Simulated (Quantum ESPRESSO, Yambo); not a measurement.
## Quasiparticle gap of GaP at -2 % biaxial strain

Space group P6₃mc (No. 186); a = b = 3.7581 Å, c = 6.3666 Å, α = β = 90.00°, γ = 120.00°

```tsv
atom	site	symmetry	x	y	z
P	2b	3m.	0.3333	0.6667	0.3719
Ga	2b	3m.	0.3333	0.6667	0.0021
```

The PBEsol cell relaxed from Materials Project entry mp-8882 was given a biaxial strain of -2 % along x and y, z relaxed, and the atoms were relaxed again.

Starting point: PBE (stringent potentials; pw.x of Quantum ESPRESSO, ONCV potentials, scalar-relativistic). G0W0 in Yambo: 3×3×2 Γ-centred k mesh, bands 9 to 361 and a 15 Ry block in the screening, 361 bands in G with the Bruneval-Gonze terminator, plasmon pole fitted at 27.2 eV.

| Property | Result |
|---|---|
| PBE gap along the band path | 1.34 eV |
| PBE gap between the mesh's edge points (Γ → Γ) | 1.72 eV |
| G0W0 gap between the same points | 2.59 eV |
| estimate of the fundamental G0W0 gap (path gap plus the correction; the mesh misses a band edge) | 2.20 eV |

| k point | band | E PBE (eV) | E QP (eV) | shift (eV) | Z |
|---|---|---|---|---|---|
| Γ | VB | 0.00 | -0.79 | -0.79 | 0.78 |
| Γ | CB | 1.72 | 1.80 | 0.08 | 0.80 |
| A | VB | -0.69 | -1.49 | -0.80 | 0.78 |
| A | CB | 2.44 | 2.55 | 0.11 | 0.80 |
| H | VB | -2.03 | -2.80 | -0.77 | 0.78 |
| H | CB | 2.29 | 2.34 | 0.05 | 0.80 |

Energies count from the PBE valence-band maximum.

Convergence of the G0W0 settings was not tested. The k mesh is coarse.

Spin-orbit splittings are left out.

This is not the ordinary phase of the substance; no match was found in the copy of COD used, and its stability was not checked.
